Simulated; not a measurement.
## Stress against strain in Ag

```xyz
1
Lattice="0.0000 2.0431 2.0431 2.0431 0.0000 2.0431 2.0431 2.0431 0.0000" Properties=species:S:1:pos:R:3 pbc="T T T"
Ag    0.0000    0.0000    0.0000
```

Conventional cell: a = 4.086 Å, b = 4.086 Å, c = 4.086 Å, α = 90.00°, β = 90.00°, γ = 90.00°. Around Ag (atom 1) lie 12 Ag at 2.89 Å.

The geometry is COD entry 9008459, unchecked; take it as a test cell.

Computed with DFT, PBEsol, all-electron LAPW, scalar-relativistic.

Sampling and basis: a Γ-centred 15×15×15 k mesh, Fermi–Dirac smearing of 0.03 eV, basis error target 0.5 meV/atom, no spin polarisation.

The strain is applied along the Cartesian axes of the cell as listed (the other components stay zero). Fractional coordinates are held (clamped ions).

σ is the change of stress from the unstrained cell, whose pressure is -2.78 GPa (positive in compression); in σ tension is positive, so slopes are stress–strain coefficients at that pressure. In a metal the k mesh adds noise.

Only quantities that a quadratic follows smoothly over the whole series are listed; rougher ones are left out.

```csv
εzz,σzz (GPa),σxx (GPa)
-0.0200,-2.19,-2.30
0.0000,0.00,0.00
0.0100,1.01,0.97
0.0200,1.99,1.83
```

Q: Fit the series and read off the stiffness at zero strain.

A: Least-squares fits y = p0 + p1 x + p2 x² to the rows give σzz (GPa): p1 = 104, p2 = -240; σxx (GPa): p1 = 103, p2 = -580. So C11 = 104 GPa and C12 = 103 GPa, which gives B = (C11 + 2 C12)/3 = 103 GPa.

Q: One run, at εzz = -0.0100, is withheld. Predict its row.

A: The fits give -1.07, -1.09; the run gave -1.07, -1.09.

Run times: 5 timed runs behind this took 12 to 22 s of wall time each (median 22 s), on one thread of Arm Neoverse V2. Launch command: `dft run input.yaml --threads 1 --pin off --max-ram 3072MiB --backend cpu --events-out ev --progress --plain --runs-dir out`. The hosts were shared, and the program was a development build.
